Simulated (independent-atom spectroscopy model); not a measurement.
Simulated ion backscattering from a thin film (Rutherford cross sections with L'Ecuyer screening, mean atomic weights, no energy loss or resonances); ideal resolution, and atoms about as light as the ion give no peak. Conditions: 1 MeV ⁴He ions, scattering angle 170°.

Task: Which composition gives this spectrum?

```
energy (keV)  relative intensity
         803                16.7
         901                32.1
         922               100.0
```

In this model the signal per atom, relative to the largest, is 0.167 for the peak at 803, 0.641 for the peak at 901, 1.00 for the peak at 922.

A. EuGeAu
B. Eu₂Ge₂Au
C. EuGe₂Au₂
D. Eu₂Ge₃Au

Result: C. Assignments: 803 Ge, 901 Eu, 922 Au. Intensity over signal per atom gives Ge 16.7/0.167 ≈ 100, Eu 32.1/0.641 ≈ 50, Au 100.0/1.00 ≈ 100, in the ratio 2 : 1 : 2.
